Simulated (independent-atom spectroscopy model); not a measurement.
Electron backscattering and penetration of K₃Sb

Material: K₃Sb, density 2.362 g/cm³ (from a cell in the Crystallography Open Database). Monte Carlo simulation with 6000 electron tracks, free-atom Dirac elastic cross sections and the Joy-Luo stopping power; no straggling, secondaries or channelling.

Beam tilt 0° from the normal.

| beam (keV) | backscatter coefficient | mean exit energy / beam energy | depth holding 99 % of tracks (nm) | median deposition depth (nm) | radius holding 90 % of exits (nm) |
| --- | --- | --- | --- | --- | --- |
| 5 | 0.30 | 0.71 | 420 | 130 | 220 |
| 7 | 0.32 | 0.70 | 720 | 220 | 380 |
| 50 | 0.32 | 0.70 | 18000 | 5600 | 10000 |

Run: 2.5 s of CPU time on 1 thread of Intel(R) Xeon(R) Processor @ 2.60GHz (shared host), peak memory 0.87 GiB.
